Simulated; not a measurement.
## ScAgSe₂: two-dimensional strain map

Computed with DFT PBEsol, scalar-relativistic, plane waves, PAW. Cutoff 420 eV, Γ-centred 12×12×6 k-points, Gaussian smearing of 0.05 eV. No spin polarisation. Energies are free energies at this smearing, counted from the undisturbed cell; pressure is positive in compression.

Zero of the scan (as given, not relaxed at this level; it stands at -3.2 GPa, and it needn't be the usual structure):

```
Sc Ag Se
1.0
     3.90558    0.00000    0.00000
    -1.95279    3.38234    0.00000
     0.00000    0.00000    6.61041
Sc Ag Se
1 1 2
Cartesian
  0.0000 0.0000 0.0000
  0.0000 0.0000 3.3052
  0.0000 2.2549 1.5344
  1.9528 1.1274 5.0760
```

The cell is strained by p along both x and y and by q along z, fractional coordinates fixed. Points are written (p, q).

Energy above the undisturbed cell in meV/atom (a dash: not computed):

| p \ q | -0.030 | -0.015 | 0.000 | 0.015 | 0.030 |
| --- | --- | --- | --- | --- | --- |
| -0.030 | 1.9 | -3.8 | -5.4 | -3.1 | 2.8 |
| 0.000 | -7.1 | – | 0.0 | – | 20.5 |
| 0.030 | 22.6 | – | 41.3 | – | 71.6 |

Pressure in GPa:

```csv
p \ q,-0.030,-0.015,0.000,0.015,0.030
-0.030,4.1,2.6,1.2,0.0,-1.2
0.000,-1.0,–,-3.2,–,-5.0
0.030,-4.7,–,-6.4,–,-7.8
```

Gap on the k-mesh in eV:

| p \ q | -0.030 | -0.015 | 0.000 | 0.015 | 0.030 |
| --- | --- | --- | --- | --- | --- |
| -0.030 | 0.33 | 0.33 | 0.33 | 0.33 | 0.32 |
| 0.000 | 0.59 | – | 0.58 | – | 0.57 |
| 0.030 | 0.79 | – | 0.78 | – | 0.77 |

Timing: 11 of the runs behind this (PBEsol single point; inputs of 4 atoms) took 14 to 19 s of wall time each (median 16 s), on one thread (processor not recorded). The program was a development build.
